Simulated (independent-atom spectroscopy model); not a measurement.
Electron backscattering and penetration of Ca₄IrN₄

Material: Ca₄IrN₄, density 4.916 g/cm³ (from a DFT-relaxed cell). Monte Carlo simulation with 6000 electron tracks, free-atom Dirac elastic cross sections and the Joy-Luo stopping power; no straggling, secondaries or channelling.

Beam tilt 0° from the normal.

| beam (keV) | backscatter coefficient | mean exit energy / beam energy | depth holding 99 % of tracks (nm) | median deposition depth (nm) | radius holding 90 % of exits (nm) |
| --- | --- | --- | --- | --- | --- |
| 5 | 0.30 | 0.70 | 210 | 64 | 110 |
| 7 | 0.31 | 0.70 | 340 | 110 | 170 |
| 15 | 0.33 | 0.71 | 1200 | 360 | 640 |

Run: 0.96 s of CPU time on 1 thread of Intel(R) Xeon(R) Processor @ 2.60GHz (shared host), peak memory 0.87 GiB.
